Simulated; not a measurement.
A scan (energy against volume; even scaling of the relaxed cell, symmetry kept) gave these values. Level of theory: PBEsol (plane waves to 420 eV, PAW, scalar-relativistic).

The bulk modulus at fixed cell shape B₀ (third-order Birch-Murnaghan fit) comes out as 11.8 GPa, the pressure derivative B₀′ (fit) is 6.8 and the equilibrium volume of the fit is 34.38 Å³/atom.

Task: Of these crystals, all scanned alike, which one is it?
A. CsICl₂ (space group R-3m)
B. Al₂ZnSe₄ (space group I-4)
C. Cs₂Pd(IBr₂)₂ (space group I4/mmm)
D. IrO₂ (rutile)

Result: A, CsICl₂ (space group R-3m). The others have, for the bulk modulus at fixed cell shape: Cs2Pd(IBr2)2 16.4 GPa, Al2ZnSe4 43.0 GPa, IrO2 306 GPa

All were relaxed with their symmetry unable to fall. Cs2Pd(IBr2)2 is run without spin polarisation and with no Hubbard U. IrO2 is run without spin polarisation and with no Hubbard U. Spin-orbit coupling is left out. With the shape held, the modulus is that of even scaling; a crystal free to change shape is softer.

(A scan under strain: stresses follow from slopes of the energy per volume, elastic moduli from its curvatures.)
